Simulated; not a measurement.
GaN (rock salt, Fm-3m), PBEsol (plane waves, PAW), all energies at zero smearing, with the estimated change up to a 700 eV cutoff added, with one set of potentials and settings (totals compare only within such a set). Cell of 2 atoms (1 Ga, 1 N): -4121.998 eV.

| element | reference phase | E (eV/atom) |
|---|---|---|
| Ga | Cmce, 4 atoms in the cell | -3743.2073 |
| N | Pa-3, 8 atoms in the cell | -378.4910 |

Formation energy per atom, worked out: (-4121.998 − 1×(-3743.2073) − 1×(-378.4910))/2 = -0.150 eV/atom (-14 kJ per mol of atoms), at 0 K, without zero-point energy or fitted corrections.

This is a known high-pressure phase of the composition, computed here at zero pressure and temperature. Symmetry was held in the PBEsol relaxation; whether a distortion lowers the energy is not shown. The references are the lowest solids computed at this level, not always the standard phases (solids in place of the gases).

Potentials: the earlier of the program's two PAW sets. The files were generated under PBE; for other functionals the program regenerates the frozen cores, and for LDA and PBEsol the local potential too.
